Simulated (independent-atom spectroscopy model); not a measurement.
# Data sheet for CsCaH₃ from an independent-atom model

Density 2.962 g/cm³ (from a DFT-relaxed cell); formula mass 176 g/mol; mass fractions Cs 75.5 %, Ca 22.8 %, H 1.7 %.

**X-ray optical constants.** Computed refractive index n = 1 − δ + iβ (Henke tables, independent atoms, no near-edge structure). The attenuation length counts photoabsorption alone, and no critical angle is given where β exceeds 0.3 δ.

| hν (eV) | δ | β | attenuation length (μm) | critical angle (°) |
| --- | --- | --- | --- | --- |
| 392.4 | 1.503e-03 | 9.502e-04 | 0.265 | – |
| 929.7 | 4.227e-04 | 2.530e-04 | 0.419 | – |
| 1390 | 2.418e-04 | 8.885e-05 | 0.799 | – |
| 1486.7 | 2.155e-04 | 7.272e-05 | 0.913 | – |
| 3780 | 3.382e-05 | 3.001e-06 | 8.70 | 0.471 |
| 8047.8 | 8.383e-06 | 1.031e-06 | 11.9 | 0.235 |
| 17479.3 | 1.783e-06 | 5.709e-08 | 98.9 | 0.108 |
| 21100 | 1.218e-06 | 2.795e-08 | 167 | 0.0894 |
| 22162.9 | 1.102e-06 | 2.319e-08 | 192 | 0.0851 |
| 24600 | 8.921e-07 | 1.559e-08 | 257 | 0.0765 |

The total electron density is 0.790 per Å³.

**Photoelectron survey.** Peak areas are calculated for a homogeneous solid (computed cross sections, dipole angular factors, TPP-2M paths, tabulated binding energies of the elements, no chemical shifts). The TPP-2M gap parameter is set to 0, which shortens the paths if the solid is an insulator. At this photon energy non-dipole terms are ignored and TPP-2M is extrapolated. Listed are full shells bound by more than 14 eV, with kinetic energy above 150 eV and area above 1 % of the strongest (a doublet is listed only if both partners pass the cuts on binding and kinetic energy, and then whole if its stronger partner passes 1 %); Auger lines and the 2s levels of N, O and F are left out, and shallow levels are bands in real solids.

Conditions: photon energy 2984.3 eV, 45° between source and analyser.

Peaks as binding energy (eV) (assignment, relative intensity): 22.7 (Cs 5s, 1.9), 25.4 (Ca 3p, 2.7), 44.3 (Ca 3s, 2.8), 77.5 (Cs 4d5/2, 18.7), 79.8 (Cs 4d3/2, 13.2), 161.3 (Cs 4p3/2, 23.8), 172.4 (Cs 4p1/2, 12.7), 232.3 (Cs 4s, 10.8), 346.2 (Ca 2p3/2, 14.6), 349.7 (Ca 2p1/2, 7.6), 438.4 (Ca 2s, 19.1), 726.6 (Cs 3d5/2, 100.0), 740.5 (Cs 3d3/2, 69.9), 1003.0 (Cs 3p3/2, 90.1), 1071.0 (Cs 3p1/2, 45.8), 1211.0 (Cs 3s, 31.1).

**X-ray fluorescence.** Calculated with the Sherman equation for a thick sample under monochromatic light: primary fluorescence only, ideal detector. Only a fixed set of main lines is modelled (Kα, Kβ; from Sc Lℓ, Lη, Lα, Lβ1-4,6,15, Lγ1-3; from Gd Mα and Mβ, which are rough), and Siegbahn partners within 80 eV are merged at their weighted mean. Lines under 1 keV or 0.3 % are left out.

Conditions: 17.479 keV photons, incidence 30°, take-off 60° from the surface.

```
energy (keV)  assignment  relative intensity  depth (μm)
       3.690    Ca Kα1,2                67.4         6.2
       3.795       Cs Lℓ                 4.5         6.6
       4.013    Ca Kβ1,3                10.1         7.5
       4.142       Cs Lη                 1.5         5.2
       4.285    Cs Lα1,2               100.0         5.6
       4.620      Cs Lβ1                68.9         6.6
       4.690    Cs Lβ3,4                43.3         6.9
       4.781      Cs Lβ6                 1.1         7.1
       4.935   Cs Lβ2,15                20.7         7.7
       5.281      Cs Lγ1                 7.6         4.7
       5.549    Cs Lγ2,3                 5.9         4.2
```

The depth is the 1/e sampling depth of each line in this geometry.
